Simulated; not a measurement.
ZrW$_{2}$ (cubic Laves (MgCu2 type), Fd-3m) at seven volumes, PBE (plane waves, PAW), scaled uniformly. One row is withheld.

```tsv
V (Å³/atom)	P (GPa)
17.003	24.21
17.563	14.93
18.124	?
18.684	0.00
19.245	-5.95
19.805	-11.07
20.366	-15.45
```

Question: Fit the shown pressures and predict the withheld one.

Answer: P = (3/2)B₀(x^(7/2) − x^(5/2))[1 + (3/4)(B′ − 4)(x − 1)] with x = (V₀/V)^(2/3). Least squares on the six rows gives V₀ = 18.684 Å³/atom, B₀ = 213 GPa, B′ = 3.98. At V = 18.124, x = 1.0205 and P = 6.89 GPa. The run itself gave 6.91 GPa.

The workflow started from an entry of the Crystallography Open Database (COD). Whether it is the stable phase at ambient conditions was not checked. Symmetry was held in the PBE relaxation; whether a distortion lowers the energy is not shown. No spin polarisation was allowed. Spin–orbit coupling is left out wherever it is not named.

Potentials: the later of the program's two PAW sets.
